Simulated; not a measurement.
A run. Input:

Input:
```yaml
crystal:
  lattice:
    - [3.2410687688, 0.0, 0.0]
    - [-1.6205343844, 2.8068478892, 0.0]
    - [0.0, 0.0, 3.1943904404]
  atoms:
    - { symbol: Mo, position: [0.0, 0.0, 0.0] }
    - { symbol: P, position: [0.3333333333, 0.6666666667, 0.5] }
kpoints:
  mp_grid: { grid: [14, 14, 13] }
basis: { xc_grid: 2 }
hamiltonian:
  xc: pbe
  pseudopotentials: { kind: paw }
scf:
  occupations: { method: gaussian, width: 0.05 }
relax:
  f_tol: 0.01
  max_steps: 60
  cell: { stress_tol: 0.015 }
output: { eigenvalues: true }
```

Output (shortened):

```
Pseudopotential: Mo, paw, valence charge 14
Pseudopotential: P, paw, valence charge 5
Functional definition: PBE
Crystal: 2 atoms, lattice volume = 29.060 Å³
Basis set: ecut = 420 eV, 575 PW (Γ), exchange–correlation on 48×48×48 points (8 copies of the dense FFT grid, shifted against one another)
Bands: 14, of which v1, the nominal top of the filled ones, is band 10 counted from 1 (9 counted from 0)
Symmetry: 12 space group operations
Space group: P-6m2 (ITA 187), of the structure as read, at distance tolerance 3.1e-5 Å
k-points: 168 of 2548 (time reversal used)
SCF iter   1: F=—  HF=-5713.066278 eV  |F-HF|=—  |Δ(HF+E_count)|=         —  Δρ=6.68e-3  dr2=5.19e-3  ethr=1.77e-3  ⟨swp⟩=5.5  Hψ=13923  notcnv=0
preconditioner: auto → none
SCF iter   2: F=—  HF=-5713.067416 eV  |F-HF|=—  |Δ(HF+E_count)|=   1.14e-3  Δρ=3.94e-3  dr2=2.15e-3  ethr=2.73e-5  ⟨swp⟩=1.1  Hψ=3717  notcnv=0
SCF iter   3: F=—  HF=-5713.068042 eV  |F-HF|=—  |Δ(HF+E_count)|=   6.26e-4  Δρ=2.70e-4  dr2=1.23e-5  ethr=1.13e-5  ⟨swp⟩=2.1  Hψ=3224  notcnv=0
SCF iter   4: F=—  HF=-5713.068043 eV  |F-HF|=—  |Δ(HF+E_count)|=   9.55e-7  Δρ=6.31e-5  dr2=7.52e-7  ethr=6.45e-8  ⟨swp⟩=2.0  Hψ=3783  notcnv=0
iter 5 did not close the SCF: its close was put off for the readings that it lacked (scf_convergence_deferred on its scf_iter line)
SCF iter   5: F=-5713.068043 eV  HF=-5713.068043 eV  |F-HF|=3.50e-9  |Δ(HF+E_count)|=   1.45e-7  Δρ=1.36e-5  dr2=4.22e-8  ethr=3.96e-9  ⟨swp⟩=2.7  Hψ=3642  notcnv=0
SCF iter   6: F=-5713.068043 eV  HF=-5713.068043 eV  |F-HF|=3.74e-10  |Δ(HF+E_count)|=   1.11e-8  Δρ=2.39e-6  dr2=1.29e-9  ethr=2.22e-10  ⟨swp⟩=3.5  Hψ=8811  notcnv=0
SCF 1 converged in 6 iterations: F = -5713.068043 eV  dr2 = 1.29e-9
relax step   1: F+E_penalty+E_count = -5713.06804294 eV  Δ(F+E_penalty+E_count) = +0.000e0 eV  max|allowed force component| = 0.000e0 eV/Å  Δτ_max = 0.0000 Å  P = +0.003 GPa  Ω = 29.060 Å³  (6 SCF iters, dr2 threshold 1.00e-7 eV, accepted)
Crystal: 2 atoms, lattice volume = 29.064 Å³
iter 1 solved again at ethr=3.16e-9 eV; its pass at ethr=3.10e-3 eV (dr2=6.00e-7 eV) is discarded
SCF iter   1: F=—  HF=-5713.068042 eV  |F-HF|=—  |Δ(HF+E_count)|=         —  Δρ=5.34e-5  dr2=7.73e-7  ethr=3.16e-9  ⟨swp⟩=3.1  Hψ=15493  notcnv=0
preconditioner: auto → none
SCF iter   2: F=—  HF=-5713.068041 eV  |F-HF|=—  |Δ(HF+E_count)|=   5.85e-7  Δρ=1.91e-5  dr2=5.56e-8  ethr=3.16e-9  ⟨swp⟩=2.3  Hψ=3509  notcnv=0
SCF iter   3: F=—  HF=-5713.068041 eV  |F-HF|=—  |Δ(HF+E_count)|=   3.30e-9  Δρ=5.65e-6  dr2=3.80e-9  ethr=2.93e-10  ⟨swp⟩=1.9  Hψ=3174  notcnv=0
iter 4 did not close the SCF: its close was put off for the readings that it lacked (scf_convergence_deferred on its scf_iter line)
SCF iter   4: F=-5713.068041 eV  HF=-5713.068041 eV  |F-HF|=5.46e-12  |Δ(HF+E_count)|=  5.95e-10  Δρ=3.71e-7  dr2=1.21e-11  ethr=2.00e-11  ⟨swp⟩=1.0  Hψ=2352  notcnv=0
iter 5 did not close the SCF: its close was put off for the readings that it lacked (scf_convergence_deferred on its scf_iter line)
SCF iter   5: F=-5713.068041 eV  HF=-5713.068041 eV  |F-HF|=0.00e0  |Δ(HF+E_count)|=  7.28e-12  Δρ=6.73e-8  dr2=1.07e-12  ethr=1.00e-12  ⟨swp⟩=1.0  Hψ=2370  notcnv=0
iter 6 did not close the SCF: its close was put off for the readings that it lacked (scf_convergence_deferred on its scf_iter line)
SCF iter   6: F=-5713.068041 eV  HF=-5713.068041 eV  |F-HF|=9.09e-13  |Δ(HF+E_count)|=  9.09e-13  Δρ=2.25e-8  dr2=4.57e-14  ethr=1.00e-12  ⟨swp⟩=1.0  Hψ=2352  notcnv=0
iter 7 did not close the SCF: its close was put off for the readings that it lacked (scf_convergence_deferred on its scf_iter line)
SCF iter   7: F=-5713.068041 eV  HF=-5713.068041 eV  |F-HF|=9.09e-13  |Δ(HF+E_count)|=    0.00e0  Δρ=3.33e-9  dr2=4.79e-15  ethr=1.00e-12  ⟨swp⟩=1.0  Hψ=2352  notcnv=0
SCF iter   8: F=-5713.068041 eV  HF=-5713.068041 eV  |F-HF|=3.64e-12  |Δ(HF+E_count)|=  2.73e-12  Δρ=3.54e-10  dr2=2.17e-17  ethr=1.00e-12  ⟨swp⟩=1.0  Hψ=5376  notcnv=0
SCF 2 converged in 8 iterations: F = -5713.068041 eV  dr2 = 2.17e-17
relax step   2: F+E_penalty+E_count = -5713.06804137 eV  Δ(F+E_penalty+E_count) = +1.561e-6 eV  max|allowed force component| = 2.776e-17 eV/Å  Δτ_max = 0.0000 Å  P = -0.008 GPa  Ω = 29.064 Å³  energy of the carried Pulay correction = -7.405e-7 eV  (8 SCF …
Crystal: 2 atoms, lattice volume = 29.062 Å³
iter 1 solved again at ethr=1.10e-9 eV; its pass at ethr=3.10e-3 eV (dr2=2.09e-7 eV) is discarded
SCF iter   1: F=—  HF=-5713.068044 eV  |F-HF|=—  |Δ(HF+E_count)|=         —  Δρ=3.17e-5  dr2=2.69e-7  ethr=1.10e-9  ⟨swp⟩=3.1  Hψ=15465  notcnv=0
preconditioner: auto → none
SCF iter   2: F=—  HF=-5713.068044 eV  |F-HF|=—  |Δ(HF+E_count)|=   4.39e-7  Δρ=1.12e-5  dr2=1.88e-8  ethr=1.10e-9  ⟨swp⟩=2.2  Hψ=3473  notcnv=0
SCF iter   3: F=—  HF=-5713.068044 eV  |F-HF|=—  |Δ(HF+E_count)|=   1.02e-9  Δρ=3.38e-6  dr2=1.36e-9  ethr=9.91e-11  ⟨swp⟩=1.9  Hψ=3140  notcnv=0
SCF iter   4: F=—  HF=-5713.068044 eV  |F-HF|=—  |Δ(HF+E_count)|=  2.07e-10  Δρ=2.06e-7  dr2=3.54e-12  ethr=7.14e-12  ⟨swp⟩=1.0  Hψ=2362  notcnv=0
iter 5 did not close the SCF: its close was put off for the readings that it lacked (scf_convergence_deferred on its scf_iter line)
SCF iter   5: F=-5713.068044 eV  HF=-5713.068044 eV  |F-HF|=0.00e0  |Δ(HF+E_count)|=  5.46e-12  Δρ=3.81e-8  dr2=3.34e-13  ethr=1.00e-12  ⟨swp⟩=1.0  Hψ=2353  notcnv=0
iter 6 did not close the SCF: its close was put off for the readings that it lacked (scf_convergence_deferred on its scf_iter line)
SCF iter   6: F=-5713.068044 eV  HF=-5713.068044 eV  |F-HF|=1.82e-12  |Δ(HF+E_count)|=  9.09e-13  Δρ=1.26e-8  dr2=1.51e-14  ethr=1.00e-12  ⟨swp⟩=1.0  Hψ=2352  notcnv=0
iter 7 did not close the SCF: its close was put off for the readings that it lacked (scf_convergence_deferred on its scf_iter line)
SCF iter   7: F=-5713.068044 eV  HF=-5713.068044 eV  |F-HF|=0.00e0  |Δ(HF+E_count)|=    0.00e0  Δρ=2.01e-9  dr2=1.28e-15  ethr=1.00e-12  ⟨swp⟩=1.0  Hψ=2352  notcnv=0
iter 8 did not close the SCF: its close was put off for the readings that it lacked (scf_convergence_deferred on its scf_iter line)
SCF iter   8: F=-5713.068044 eV  HF=-5713.068044 eV  |F-HF|=1.82e-12  |Δ(HF+E_count)|=  1.82e-12  Δρ=2.47e-10  dr2=1.85e-17  ethr=1.00e-12  ⟨swp⟩=1.0  Hψ=2352  notcnv=0
SCF iter   9: F=-5713.068044 eV  HF=-5713.068044 eV  |F-HF|=0.00e0  |Δ(HF+E_count)|=  1.82e-12  Δρ=1.06e-10  dr2=3.61e-18  ethr=1.00e-12  ⟨swp⟩=1.9  Hψ=5879  notcnv=0
SCF 3 converged in 9 iterations: F = -5713.068044 eV  dr2 = 3.61e-18
relax step   3: F+E_penalty+E_count = -5713.06804351 eV  Δ(F+E_penalty+E_count) = -5.704e-7 eV  max|allowed force component| = 2.776e-17 eV/Å  Δτ_max = 0.0000 Å  P = +0.000 GPa  Ω = 29.062 Å³  energy of the carried Pulay correction = -2.633e-7 eV  (9 SCF iters, accepted)
Crystal: 2 atoms, lattice volume = 29.062 Å³
iter 1 solved again at ethr=2.31e-8 eV; its pass at ethr=3.10e-3 eV (dr2=4.39e-6 eV) is discarded
SCF iter   1: F=—  HF=-5713.068044 eV  |F-HF|=—  |Δ(HF+E_count)|=         —  Δρ=4.89e-7  dr2=1.68e-11  ethr=2.31e-8  ⟨swp⟩=3.2  Hψ=20842  notcnv=0
preconditioner: auto → none
SCF iter   2: F=—  HF=-5713.068044 eV  |F-HF|=—  |Δ(HF+E_count)|=   1.17e-8  Δρ=2.55e-7  dr2=5.91e-12  ethr=1.00e-12  ⟨swp⟩=3.0  Hψ=4705  notcnv=0
SCF iter   3: F=—  HF=-5713.068044 eV  |F-HF|=—  |Δ(HF+E_count)|=    0.00e0  Δρ=1.66e-7  dr2=1.89e-12  ethr=1.00e-12  ⟨swp⟩=1.0  Hψ=2352  notcnv=0
iter 4 did not close the SCF: its close was put off for the readings that it lacked (scf_convergence_deferred on its scf_iter line)
SCF iter   4: F=-5713.068044 eV  HF=-5713.068044 eV  |F-HF|=2.73e-12  |Δ(HF+E_count)|=  9.09e-13  Δρ=1.60e-8  dr2=2.23e-14  ethr=1.00e-12  ⟨swp⟩=1.0  Hψ=2352  notcnv=0
iter 5 did not close the SCF: its close was put off for the readings that it lacked (scf_convergence_deferred on its scf_iter line)
SCF iter   5: F=-5713.068044 eV  HF=-5713.068044 eV  |F-HF|=2.73e-12  |Δ(HF+E_count)|=  9.09e-13  Δρ=8.16e-9  dr2=6.82e-15  ethr=1.00e-12  ⟨swp⟩=1.0  Hψ=2352  notcnv=0
iter 6 did not close the SCF: its close was put off for the readings that it lacked (scf_convergence_deferred on its scf_iter line)
SCF iter   6: F=-5713.068044 eV  HF=-5713.068044 eV  |F-HF|=1.82e-12  |Δ(HF+E_count)|=  3.64e-12  Δρ=3.76e-9  dr2=1.65e-15  ethr=1.00e-12  ⟨swp⟩=1.0  Hψ=2352  notcnv=0
iter 7 did not close the SCF: its close was put off for the readings that it lacked (scf_convergence_deferred on its scf_iter line)
SCF iter   7: F=-5713.068044 eV  HF=-5713.068044 eV  |F-HF|=1.82e-12  |Δ(HF+E_count)|=  1.82e-12  Δρ=1.49e-9  dr2=2.51e-16  ethr=1.00e-12  ⟨swp⟩=1.0  Hψ=2352  notcnv=0
SCF iter   8: F=-5713.068044 eV  HF=-5713.068044 eV  |F-HF|=0.00e0  |Δ(HF+E_count)|=    0.00e0  Δρ=6.70e-10  dr2=4.91e-17  ethr=1.00e-12  ⟨swp⟩=1.0  Hψ=5384  notcnv=0
SCF 4 converged in 8 iterations: F = -5713.068044 eV  dr2 = 4.91e-17
relax step   4: F+E_penalty+E_count = -5713.06804370 eV  Δ(F+E_penalty+E_count) = -1.937e-7 eV  max|allowed force component| = 2.776e-17 eV/Å  Δτ_max = 0.0000 Å  P = +0.000 GPa  Ω = 29.062 Å³  stress off target by 3.17e-5 GPa  SCF on the basis re-selected at …
basis re-selected at this cell: Δ(F+E_penalty+E_count) = -1.937e-7 eV, ΔP = +0.000 GPa vs the last step
the relaxation is at rest under the 12 symmetry operations that the run kept from its start: a minimum is not shown …
SCF converged after 8 iterations
Stability not checked: this state was not tested for a lower state beside it, because too few of the mixer's solves of this state at the end of the SCF gave a …
Free energy (F): -5713.068044 eV
Harris-Foulkes:  -5713.068044 eV  (|F-HF|=0.00e0)
Internal energy: -5713.067059 eV  (E = F + TS)
E sigma→0 (E₀):  -5713.067552 eV
Entropy (-TS):   -0.000984 eV (-0.492 meV/atom)
Fermi energy:    16.999632 eV
--- Per-component energies (eV) ---
  E_band       = -66.981298
  E_kinetic    = 516.634474
  E_local      = -1034.905818  (includes V_loc(G=0)·N_el)
  E_nonlocal   = 176.231777
  E_hartree    = 359.779845
  E_xc         = -247.244333
  E_vxc        = -292.871282  (∫ρ·V_xc dr)
  E_paw        = -3770.777730  (= ΣΔE_a)
  E_vpaw       = -151.630193  (= ΣTr[D̂ρ^β])
  E_aug_tail   = 0.000053  (compensation charges beyond the density's cutoff)
  E_ewald      = -1712.785327
  E_smearing   = -0.000984  (= −TS)
  E_closure    = 0.000000  (closes the sum)
  Σ components = -5713.068044   (vs F -5713.068044, Δ=0.00e0)
  [band-id]    e_kinetic+e_local+e_nonlocal+2·e_hartree+e_vxc+e_vpaw+e_augmentation_tail = -66.981298   (vs E_band -66.981298, Δ=-1.52e-7)
--- Forces (eV/Å), atoms counted from 1 ---
  atom   1  Mo     0.00000000     0.00000000     0.00000000
  atom   2  P      0.00000000     0.00000000     0.00000000
  max |Σ_I F_I| component: 1.30e-16 eV/Å
--- Stress (GPa, compression-positive) ---
        0.000032       0.000000       0.000000
        0.000000       0.000032       0.000000
        0.000000       0.000000      -0.000016
  P = ⅓ Tr σ = 0.0000 GPa (0.000 kbar)
--- Band table (eV; the first three rows and the last of 168) ---
  k-point 0: bands = ["-44.1952", "-18.3360", "-18.1429", "-18.1429", "3.1665", "12.9085", "13.7188", "13.7188", "16.3410", "17.2791", "17.2791", "21.0782", "21.0782", "22.4797"]
  k-point 1: bands = ["-44.1941", "-18.3528", "-18.1415", "-18.1415", "3.2618", "12.7911", "13.7638", "13.7638", "16.2894", "17.0328", "17.0328", "21.2727", "21.2727", "22.5645"]
  k-point 2: bands = ["-44.1910", "-18.3991", "-18.1374", "-18.1374", "3.5399", "12.3804", "13.8913", "13.8913", "16.3051", "16.4912", "16.4912", "21.5098", "21.5098", "22.7957"]
  k-point 167: bands = ["-44.1436", "-18.5392", "-18.3534", "-18.3002", "6.2146", "10.2876", "11.3438", "13.6975", "15.6943", "18.5548", "20.1768", "20.7599", "21.3795", "21.9879"]
--- Relaxed structure (3 steps of the walk, 2 accepted, 1 SCFs on fresh bases) ---
  F+E_penalty+E_count = -5713.06804370 eV   max|allowed force component| = 2.776e-17 eV/Å   (the final SCF, on the basis selected at the relaxed cell)
  cell:  # Å, volume = 29.0615 Å³
    - [3.241367502059577, 0.0, 0.0]
    - [-1.6206837510297885, 2.8071065997849023, 0.0]
    - [0.0, 0.0, 3.193971990635215]
  atoms:
    - { symbol: Mo, position: [0.0, -3.700743415524895e-17, 0.0] }
    - { symbol: P, position: [0.3333333333333334, 0.6666666666666669, 0.5000000000000001] }
```

Cost: roughly 40 core-seconds on shared cores.

The cell was relaxed with PBE under the symmetry of its start. No spin polarisation was allowed. Scalar-relativistic: spin–orbit coupling is off unless named, which matters more the heavier the elements.

Potentials: the later of the program's two PAW sets.

The program is a plane-wave DFT code.
